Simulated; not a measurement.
In PBE in a plane-wave PAW code, NbSiO in the tetragonal phase (P4/nmm; Nb on 2c, Si on 2a, O on 2c) relaxes to a = 3.282 Å, c = 6.940 Å. Against the elements it lies at -1.07 eV/atom, with no fitted shifts.

Electronic character: metallic (no gap). The magnetic state found is non-magnetic (starting moments vanished).

The start of the workflow was typed in or built on a structure type; neither database checked (COD, Materials Project) lists it. Its standing as an ambient phase is unchecked. Symmetry was held in the PBE relaxation; its stability against distortions is not shown here. The workflow began spin-polarised and lost its moments. The references are the lowest solids computed at this level, not always the standard phases (solids in place of the gases). Spin–orbit coupling is left out wherever it is not named.

Potentials: the earlier of the program's two PAW sets.
